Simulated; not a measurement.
Input file for the program:

Input:
```yaml
crystal:
  lattice:
    - [-1.6734988355, 1.6734988355, 5.713866123]
    - [1.6734988355, -1.6734988355, 5.713866123]
    - [1.6734988355, 1.6734988355, -5.713866123]
  atoms:
    - { symbol: Nb, position: [0.0000393821, 0.0000393821, 0.0] }
    - { symbol: Nb, position: [0.7500393821, 0.2500393821, 0.5] }
    - { symbol: P, position: [0.5825906179, 0.5825906179, 0.0] }
    - { symbol: P, position: [0.3325906179, 0.8325906179, 0.5] }
kpoints:
  mp_grid: { grid: [17, 17, 17] }
  band_path:
    path:
      - [[0.0, 0.0, 0.0], [0.0, 0.0, 0.5], [0.25, 0.25, 0.25], [0.0, 0.5, 0.0], [0.0, 0.0, 0.0], [0.5, 0.5, -0.5], [0.2714452304, 0.7285547696, -0.2714452304]]  # Γ-X-P-N-Γ-M-S
      - [[-0.2714452304, 0.2714452304, 0.2714452304], [0.0, 0.0, 0.0]]  # S_0-Γ
      - [[0.0, 0.0, 0.5], [-0.0428904608, 0.0428904608, 0.5]]  # X-R
      - [[0.5, 0.5, -0.0428904608], [0.5, 0.5, -0.5]]  # G-M
    npoints: 12
basis: { xc_grid: 2 }
hamiltonian:
  xc: pbe
  pseudopotentials: { kind: paw }
scf:
  n_extra_bands: 8
  convergence: { dr2_threshold: 0.0000000001 }
  occupations: { method: gaussian, width: 0.05 }
checkpoint: { write: metal.run }
output:
  forces: true
  stress: true
  eigenvalues: true
  cutoff_correction: 700 eV
  dos:
    e_range: [-15.0, 12.0]
    de: 0.05
    nscf_kmesh: { grid: [26, 26, 26] }
    projected: { site_lists: { cell: [Nb, P] } }
```

Output (shortened):

```
basis.fft_grid_basis auto: the FFT boxes are laid along the combinations [[1, 0, 1], [0, 1, 1], [0, 0, 1]] of the cell's own vectors, 3.347, 3.347 and 6.185 Å …
Pseudopotential: Nb, paw, valence charge 13
Pseudopotential: P, paw, valence charge 5
Functional definition: PBE
Crystal: 4 atoms, lattice volume = 64.009 Å³
Basis set: ecut = 420 eV, 1231 PW (Γ), FFT grids on a1+a3, a2+a3, a3, exchange–correlation on 48×48×90 points (8 copies of the dense FFT grid, shifted against one another)
Bands: 26, of which v1, the nominal top of the filled ones, is band 18 counted from 1 (17 counted from 0)
Symmetry: 8 space group operations
Space group: I41md (ITA 109), of the structure as read, at distance tolerance 4.0e-5 Å
k-points: 405 of 4913 (time reversal used)
SCF iter   1: F=—  HF=-10620.072067 eV  |F-HF|=—  |Δ(HF+E_count)|=         —  Δρ=8.08e-3  dr2=2.95e-2  ethr=1.77e-3  ⟨swp⟩=5.9  Hψ=51720  notcnv=0  defer=4
preconditioner: auto → Kerker (q_TF=auto, 2.479 Å⁻¹)
SCF iter   2: F=—  HF=-10620.071378 eV  |F-HF|=—  |Δ(HF+E_count)|=   6.89e-4  Δρ=4.69e-3  dr2=9.92e-3  ethr=8.20e-5  ⟨swp⟩=1.2  Hψ=13909  notcnv=0  defer=260
SCF iter   3: F=—  HF=-10620.071422 eV  |F-HF|=—  |Δ(HF+E_count)|=   4.37e-5  Δρ=4.93e-4  dr2=1.23e-4  ethr=2.76e-5  ⟨swp⟩=2.2  Hψ=13225  notcnv=0  defer=260
SCF iter   4: F=—  HF=-10620.071426 eV  |F-HF|=—  |Δ(HF+E_count)|=   3.88e-6  Δρ=9.26e-5  dr2=4.47e-6  ethr=3.41e-7  ⟨swp⟩=2.8  Hψ=16876  notcnv=0  defer=260
SCF iter   5: F=—  HF=-10620.071428 eV  |F-HF|=—  |Δ(HF+E_count)|=   2.37e-6  Δρ=1.79e-5  dr2=2.43e-7  ethr=1.24e-8  ⟨swp⟩=2.2  Hψ=14324  notcnv=0  defer=260
SCF iter   6: F=—  HF=-10620.071428 eV  |F-HF|=—  |Δ(HF+E_count)|=   7.00e-8  Δρ=4.48e-6  dr2=1.34e-8  ethr=6.76e-10  ⟨swp⟩=2.6  Hψ=15753  notcnv=0  defer=260
SCF iter   7: F=—  HF=-10620.071428 eV  |F-HF|=—  |Δ(HF+E_count)|=   2.31e-9  Δρ=7.97e-7  dr2=3.12e-10  ethr=3.72e-11  ⟨swp⟩=2.1  Hψ=12969  notcnv=0  defer=260
SCF iter   8: F=-10620.071428 eV  HF=-10620.071428 eV  |F-HF|=0.00e0  |Δ(HF+E_count)|=  1.71e-10  Δρ=1.50e-7  dr2=1.51e-11  ethr=1.00e-12  ⟨swp⟩=8.5  Hψ=39048  notcnv=0
SCF 1 converged in 8 iterations: F = -10620.071428 eV  dr2 = 1.51e-11
NSCF: frozen V_eff on 112 k-points
NSCF: frozen V_eff on 1330 k-points
SCF converged after 8 iterations
Free energy (F): -10620.071428 eV
Harris-Foulkes:  -10620.071428 eV  (|F-HF|=0.00e0)
Internal energy: -10620.070868 eV  (E = F + TS)
E sigma→0 (E₀):  -10620.071148 eV
Entropy (-TS):   -0.000559 eV (-0.140 meV/atom)
Estimated correction to a cutoff of 700 eV: -0.002120 eV
Fermi energy:    14.970723 eV
--- Per-component energies (eV) ---
  E_band       = -143.505437
  E_kinetic    = 934.114058
  E_local      = -1719.656930  (includes V_loc(G=0)·N_el)
  E_nonlocal   = 304.797596
  E_hartree    = 559.232943
  E_xc         = -477.579448
  E_vxc        = -552.249270  (∫ρ·V_xc dr)
  E_paw        = -7284.866366  (= ΣΔE_a)
  E_vpaw       = -228.976775  (= ΣTr[D̂ρ^β])
  E_aug_tail   = 0.000022  (compensation charges beyond the density's cutoff)
  E_ewald      = -2936.112744
  E_smearing   = -0.000559  (= −TS)
  E_closure    =  0.000000  (closes the sum)
  Σ components = -10620.071428   (vs F -10620.071428, Δ=0.00e0)
  [band-id]    e_kinetic+e_local+e_nonlocal+2·e_hartree+e_vxc+e_vpaw+e_augmentation_tail = -143.505413   (vs E_band -143.505437, Δ=2.41e-5)
--- Forces (eV/Å), atoms counted from 1 ---
  atom   1  Nb     0.00000000     0.00000000    -0.00069948
  atom   2  Nb     0.00000000     0.00000000    -0.00069948
  atom   3  P      0.00000000     0.00000000     0.00069951
  atom   4  P      0.00000000     0.00000000     0.00069951
  max |Σ_I F_I| component: 6.60e-8 eV/Å
--- Stress (GPa, compression-positive) ---
        0.001649       0.000000       0.000000
        0.000000       0.001649       0.000000
        0.000000       0.000000      -0.004071
  P = ⅓ Tr σ = -0.0003 GPa (-0.003 kbar)
--- Band table (eV; the first three rows and the last of 405) ---
  k-point 0: bands = ["-39.9423", "-39.9038", "-16.2231", "-16.0197", "-16.0197", "-15.8751", "-15.8751", "-15.8295", "2.2193", "4.6487", "8.7888", "11.9351", "12.7175", "12.7175", "12.8284", "13.2622", "13.6022", "13.6022", "15.7817", "16.5628", "17.6458", …
  k-point 1: bands = ["-39.9408", "-39.9030", "-16.2182", "-16.0295", "-16.0270", "-15.8854", "-15.8824", "-15.8280", "2.3137", "4.6800", "8.8363", "11.7798", "12.6444", "12.7394", "12.7537", "13.1233", "13.5996", "13.7122", "15.6312", "16.3387", "17.6217", …
  k-point 2: bands = ["-39.9364", "-39.9007", "-16.2047", "-16.0569", "-16.0470", "-15.9118", "-15.9027", "-15.8269", "2.5852", "4.7588", "8.9983", "11.4017", "12.2721", "12.4619", "12.4903", "13.1438", "13.8234", "13.9464", "15.3464", "15.7994", "17.5113", …
  k-point 404: bands = ["-39.9227", "-39.9224", "-16.0499", "-16.0290", "-16.0273", "-16.0168", "-15.8739", "-15.8655", "3.2402", "3.2501", "10.8995", "10.9647", "11.9798", "12.2155", "12.2623", "12.5838", "14.2189", "14.4769", "16.0018", "16.3870", …
```

Cost: about 4 core-minutes (a rough figure) on shared cores.

Space group I4_1md. The PBE relaxation kept the symmetry of its start. No spin polarisation was allowed. A small band overlap can be real or an error of a semilocal functional. Scalar-relativistic: spin–orbit coupling is off unless named, which matters more the heavier the elements.

Potentials: the later of the program's two PAW sets.

The program is a plane-wave DFT code.
